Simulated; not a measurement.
For a tunnel junction or a leaky gate film, the slowest evanescent state at the electrodes' Fermi level sets the resistance.

The reference row is MgO. The Fermi level is put at mid-gap. Of the planes computed for each crystal, the one with the slowest decay is listed. Wanted: the thickness for 4 decades of attenuation, and how many decades a 2.0 nm film gains over the reference.

Methods, by column: plane, in the cell as filed, gap, decay constant k, slowest state: r²SCAN, complex band structure, on cells taken as filed or relaxed beforehand.

Not checked to be the ambient phase: K3ScV2O8 (P-3m1, hP14); K3NaS2O8 (P-3m1, hP14); K3NaSe2O8 (P-3m1, hP14). Run without spin polarisation: K3ScV2O8 (P-3m1, hP14). Cells under pressure at the level used (negative: too large): K3ScV2O8 (P-3m1, hP14) −6 GPa, K3NaS2O8 (P-3m1, hP14) −3 GPa. Spin–orbit coupling is left out unless named; no shift is given for K3NaSe2O8 (P-3m1, hP14).

Definitions used: decades per nm = 2k × 10 Å/ln 10 = 8.686 k; thickness = 4/(decades per nm); extra decades of a 2.0 nm film = 2.0 × (row − reference).

| crystal | plane, in the cell as filed | gap on the mesh (eV) | k at mid-gap (1/Å) | planes computed | slowest state | decades per nm | thickness (nm) | decades beyond the reference |
|---|---|---|---|---|---|---|---|---|
| K3ScV2O8 (P-3m1, hP14) | (100) | 3.27 | 0.412 | 1 | at Γ | 2.326 | 1.72 | −1.6 |
| K3NaS2O8 (P-3m1, hP14) | (100) | 6.01 | 0.499 | 2 | at Γ | 4.334 | 0.92 | 2.4 |
| MgO (rock salt), reference | (111) | 5.76 | 0.362 | 3 | at Γ | 3.144 | 1.27 | 0.0 |
| K3NaSe2O8 (P-3m1, hP14) | (110) | 4.61 | 0.405 | 2 | at Γ | 3.518 | 1.14 | 0.7 |

Question: A slip was made in one value of «decades per nm» and carried on. Locate it and redo the row.

Answer: The row of K3ScV2O8 (P-3m1, hP14) shows 2.326. From its own inputs, decades per nm: 8.686 × 0.412 = 3.579. Carried on: thickness: 4/3.579 = 1.12 nm; decades beyond the reference: 2.0 × (3.579 − 3.144) = 0.9. The other rows agree with the rules.

With the correction: Ranking by decades per nm, highest first: K3NaS2O8 (P-3m1, hP14) (4.334 ± 0.26), K3ScV2O8 (P-3m1, hP14) (3.579 ± 0.21) ≈ K3NaSe2O8 (P-3m1, hP14) (3.518 ± 0.21), MgO (3.144 ± 0.19). The ± follows from allowances picked for this note (decay constant k 6 %), carried to first order and added in quadrature; ≈ joins neighbours closer than their two ± added in quadrature. 3 of the 3 others clearly beat the reference on this figure.

The gaps are the functional's own, as a rule smaller than measured ones, and k shrinks with them; planes not computed could decay more slowly; interface matching and symmetry filtering by the electrodes are not included. Where several phases of a formula are at hand, those over 0.1 eV/atom above the lowest were not drawn (by r²SCAN where it compared them, else by the largest value; a layered or molecular lowest phase counts only with a dispersion term); other phases could lie lower still. Crystals of Pb, Bi, Tl or Hg, those whose gap spin–orbit coupling moves by over 0.3 eV, and those of Te, I or Sb with no such test at hand were not drawn. Rows are perfect crystals in the structures named, stable or not; films, defects and interfaces will differ. Rows were sampled with a lean to familiar crystals, related or not, whatever their agreement with measurement; tables with many equal figures were not kept. Limits of the draw: gap over 1 eV, no layered crystals, primitive or conventional cells alone; no unfamiliar magnets, and cubic perovskites only if shown or known to be stable. As a rule kept out of such tables: 4f compounds, open-shell compounds run without a Hubbard term, cells found unstable in the tests at hand, cells close to a higher symmetry, and runs set to a pressure or over 12 % in volume from the crystal's fullest run.
